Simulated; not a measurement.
Computed with DFT PBE, scalar-relativistic, plane waves, PAW. Settings: cutoff 420 eV, Γ-centred meshes spaced at most about 0.3 Å⁻¹, and about 0.25 Å⁻¹ or finer for metals (2π included), Gaussian smearing. No spin polarisation in the final relaxations.

These are static total energies at zero pressure. All come from trial cells, and lower structures may exist.

Question: Order these relaxed structures of GaNi by energy, lowest first, with the energy over the lowest of them.
A.

```
Ga Ni
1.0
     0.00000    2.43456    2.43456
     2.43456    0.00000    2.43456
     2.43456    2.43456    0.00000
Ga Ni
1 1
Cartesian
  0.0000 0.0000 0.0000
  2.4346 2.4346 2.4346
```

B.

```
Ga Ni
1.0
     0.00000    2.69003    2.69003
     2.69003    0.00000    2.69003
     2.69003    2.69003    0.00000
Ga Ni
1 1
Cartesian
  0.0000 0.0000 0.0000
  4.0350 4.0350 4.0350
```

C.

```
Ga Ni
1.0
     2.91801    0.00000    0.00000
     0.00000    2.91801    0.00000
     0.00000    0.00000    2.91801
Ga Ni
1 1
Direct
  0.50000 0.50000 0.50000
  0.00000 0.00000 0.00000
```

Answer: C (0 meV/atom), A (356 meV/atom), B (751 meV/atom). Forms: C caesium chloride type, Pm-3m; A rock salt type, Fm-3m; B zinc blende type, F-43m. Counting all near atoms (those within 1.25 times the shortest distance at each site; a plus sign parts nearer from farther groups): C has Ga 8+6, Ni 8+6; A has Ga 6, Ni 6; B has Ga 4, Ni 4.

Trial moments died out on the coarse mesh in Pm-3m, Fm-3m and F-43m; another magnetic start might hold. With atoms moved at random, Pm-3m came back. Other cells relaxed within their symmetry can be saddle points. The part of the Crystallography Open Database at hand lists GaNi in space group No. 221; sharing a group (Pm-3m) doesn't make a cell the listed structure. Some types were kept out of the candidates beforehand, so the set may lack a known form.

Wall times with 2 atoms in the input, where recorded: PBE single point (3 runs), 2.6 to 6.2 s each; PBE cell relaxation (3 runs), 26 to 87 s each. They ran on one thread of Intel Xeon Platinum 8375C (Ice Lake). Launch command: `dft run input.yaml --threads 1 --pin off --max-ram 2560MiB --backend cpu --events-out ev --progress --plain --runs-dir out`. This isn't a like-for-like benchmark. The hosts were shared, so the times are rough. The program was a development build.
